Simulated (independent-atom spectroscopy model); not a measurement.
## LiMn₂F₉: X-ray fluorescence

Material: LiMn₂F₉, density 2.731 g/cm³ (from a DFT-relaxed cell). Calculated with the Sherman equation for a thick sample under monochromatic light: primary fluorescence only, ideal detector. Only a fixed set of main lines is modelled (Kα, Kβ; from Sc Lℓ, Lη, Lα, Lβ1-4,6,15, Lγ1-3; from Gd Mα and Mβ, which are rough), and Siegbahn partners within 80 eV are merged at their weighted mean. Lines under 1 keV or 0.3 % are left out.

Conditions: 40 keV photons, incidence 45°, take-off 45° from the surface.

```csv
energy (keV),assignment,relative intensity,depth (μm)
5.895,"Mn Kα1,2",100.0,47
6.490,"Mn Kβ1,3",17.5,62
```

The depth is the 1/e sampling depth of each line in this geometry.

No peak is listed for Li, F: its lines are not excited, lie outside the range or fall under the cut.
